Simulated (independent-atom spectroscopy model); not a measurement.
## Mg₆ZrCd: ion backscattering

Material: Mg₆ZrCd, density 3.241 g/cm³ (from a DFT-relaxed cell). Simulated ion backscattering from a thin film (Rutherford cross sections with L'Ecuyer screening, mean atomic weights, no energy loss or resonances); ideal resolution, and atoms about as light as the ion give no peak.

Conditions: 0.2 MeV ¹H ions, scattering angle 160°.

```
energy (keV)  assignment  relative intensity  kinematic factor  cross section (b/sr)
       170.3          Mg                38.8            0.8514                  4.91
       191.6          Zr                70.1            0.9581                  53.2
       193.2          Cd               100.0            0.9658                  75.9
```

**Question.** How do the shares of the listed intensity compare with the atomic fractions?

**Answer.** Cd: 47.9 % of the intensity, 12.5 % of the atoms; Zr: 33.6 % of the intensity, 12.5 % of the atoms; Mg: 18.6 % of the intensity, 75.0 % of the atoms. The Rutherford cross section grows roughly as Z².
